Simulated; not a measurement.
WN4Si2:
```xyz
7
Lattice="2.8907 0.0000 0.0000 -1.4454 2.5034 0.0000 0.0000 0.0000 40.0000" Properties=species:S:1:pos:R:3 pbc="T T F"
N      0.0000     1.6690    16.5242
Si     1.4454     0.8345    17.0173
N      1.4454     0.8345    18.7502
W      0.0000     0.0000    20.0000
N      1.4454     0.8345    21.2498
Si     1.4454     0.8345    22.9827
N      0.0000     1.6690    23.4758
```
Free-standing layer in the xy plane with vacuum along z and no interaction between images.

Relaxed with r²SCAN+D4. Independent particles, no excitons; A = (ω/c) L ε₂ for a thin sheet at normal incidence, 0.1 eV broadening.

Question: Tabulate the absorbance from r²SCAN+D4 in a plane-wave PAW code.

Answer: 

```tsv
E (eV)	A xx (%)
0.2	0.0
0.4	0.0
0.6	0.0
0.8	0.0
1.0	0.0
1.2	0.0
1.4	0.0
1.6	0.0
1.8	0.0
2.0	0.0
2.2	0.0
2.4	0.0
2.6	2.8
2.8	4.9
3.0	6.0
3.2	13.5
3.4	11.7
3.6	11.3
3.8	11.4
4.0	11.9
4.2	12.8
4.4	14.4
4.6	18.5
4.8	26.5
5.0	9.5
5.2	11.7
5.4	15.0
5.6	8.2
5.8	10.7
6.0	4.7
6.2	3.1
6.4	9.4
6.6	18.0
6.8	19.7
7.0	28.5
7.2	25.3
7.4	25.0
7.6	28.7
7.8	39.1
8.0	25.3
```

Space group P-6m2 (MA2Z4 (prismatic core, outer Z over the empty site)-type). The layer was typed in or built on a layer type; whether it exists free-standing was not checked. The r²SCAN+D4 relaxation kept the symmetry of its start; its stability against distortions is not shown here. No spin polarisation was allowed. Scalar-relativistic: spin–orbit coupling is off unless named, which matters more the heavier the elements.

Potentials: the later of the program's two PAW sets.
